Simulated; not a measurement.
## How far is this SiW2 from the hull?

Level of theory: DFT PBE, scalar-relativistic, plane waves, PAW. Settings: cutoff 420 eV, Γ-centred meshes spaced at most about 0.3 Å⁻¹, and about 0.25 Å⁻¹ or finer for metals (2π included), Gaussian smearing. No spin polarisation.

Energies over the elements count from the elements' standard structures at the same level, with no fitted energy shifts.

Temperature and zero-point effects are left out. Spin–orbit coupling, which can matter for W, is left out.

The competitors are the elements and 4 reference phases of this chemical system (from databases or known types: Si2W, Si2W3, Si3W5, SiW), relaxed at the same level; other known phases may be missing.

The candidate was reached from: LaCu2 type (P6/mmm).

```
Si W
1.0
     4.55278    0.00000    0.00000
    -2.27639    3.94282    0.00000
     0.00000    0.00000    2.64495
Si W
1 2
Direct
  0.00000 0.00000 0.00000
  0.33333 0.66667 0.50000
  0.66667 0.33333 0.50000
```

Q: Into what would it decompose?

A: Its formation energy is 0.780 eV/atom. The lowest competing mixture at this composition is this:

```
phase       space group             source  share of atoms  ΔE_f (eV/atom)
    W                 -            element          0.5000           0.000
 Si2W  I4/mmm (No. 139)  Materials Project          0.5000          -0.339
```

The mixture lies at -0.170 eV/atom, and the candidate lies 0.95 eV/atom above it. The candidate matches no cell in the subsets of the Crystallography Open Database and the Materials Project at hand. A phase this far over the hull is unlikely to be made. Shaken at random and relaxed again it fell by 0.66 eV/atom, so it probably isn't a firm minimum.
